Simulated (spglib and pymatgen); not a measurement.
Space group P4/nmm, origin choice 1 (No. 129); a = 3.6912 Å, b = 3.6912 Å, c = 10.1454 Å, α = 90.00°, β = 90.00°, γ = 90.00°

```
atom  site  symmetry       x       y       z
----  ----  --------  ------  ------  ------
Zr      2c       4mm  0.0000  0.5000  0.2899
Si      2b      -4m2  0.5000  0.5000  0.5000
Te      2c       4mm  0.5000  0.0000  0.1556
```

All Si atoms are moved by 0.15 Å along [001], the rest is kept.

Q: Which space group has the crystal after this change?

A: Tetragonal, point group 4mm (order 8, from 16), Pearson symbol tP6. Sites in one of the equivalent settings:

Space group P4mm (No. 99); a = 3.6912 Å, b = 3.6912 Å, c = 10.1454 Å, α = 90.00°, β = 90.00°, γ = 90.00°

| atom | site | symmetry | x | y | z |
|---|---|---|---|---|---|
| Zr | 1a | 4mm | 0.0000 | 0.0000 | 0.2899 |
| Zr | 1b | 4mm | 0.5000 | 0.5000 | 0.7101 |
| Si | 2c | 2mm. | 0.0000 | 0.5000 | 0.5148 |
| Te | 1b | 4mm | 0.5000 | 0.5000 | 0.1556 |
| Te | 1a | 4mm | 0.0000 | 0.0000 | 0.8444 |

The structure is the DFT-relaxed one (GGA, GGA+U or r2SCAN) of Materials Project entry mp-19917. Analysis: spglib and pymatgen, 0.01 Å.
